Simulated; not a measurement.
Rigid (100) slab of LaMg, space group Pm-3m (No. 221):

```
CELL_PARAMETERS angstrom
3.96500 0.00000 0.00000
0.00000 3.96500 0.00000
0.00000 0.00000 22.94750
ATOMIC_POSITIONS crystal
Mg 0.50000 0.50000 0.37041
La 0.00000 0.00000 0.45680
Mg 0.50000 0.50000 0.54255
La 0.00000 0.00000 0.62450
```

The calculation used an electronic-structure code, DFT PBE, scalar-relativistic, plane waves, PAW. Settings: cutoff 420 eV, Γ-centred mesh 7×7×1 on the computed 5-atom cell, Gaussian smearing of 0.10 eV; no spin polarisation. The cell repeats along c with a dipole correction in the vacuum.

An adatom of O is held over the places (i/4, j/4) of the 1×1 surface cell, counted from the highest atom (La), and only its height relaxes; one adatom per 15.7 Å².

Question: What is the energy landscape, counted from its lowest point?

Answer: Energies in eV:

```
i   j=0   j=1   j=2   j=3
0  2.28  1.83  0.46  1.83
1  1.83  1.39  0.00  1.39
2  0.46  0.00  0.07  0.00
3  1.83  1.39  0.00  1.39
```

Heights over the highest slab atom in Å:

```
i   j=0   j=1   j=2   j=3
0  1.81  1.55  0.84  1.55
1  1.55  1.25  0.26  1.25
2  0.84  0.26  0.18  0.26
3  1.55  1.25  0.26  1.25
```

The slab is thin and held rigid, with forces of up to 1.6 eV/Å left on its atoms, so relaxing it could reorder the places.

Without spin polarisation weakly bound places lie too high for an open-shell atom.

Spin-orbit coupling is left out, which matters for the bands of heavy elements.

Wall-clock times, where recorded: PBE cell relaxation (2 atoms), 3.9 s; PBE relaxation (7 runs, 4 to 5 atoms), 20 s to 2.2 min each. They ran on 2 threads of Arm Neoverse V1. Launch command: `dft run input.yaml --threads 2 --pin off --max-ram 5632MiB --backend cpu --events-out ev --progress --plain --runs-dir out`. This isn't a like-for-like benchmark. The hosts were shared, and the program was a development build.
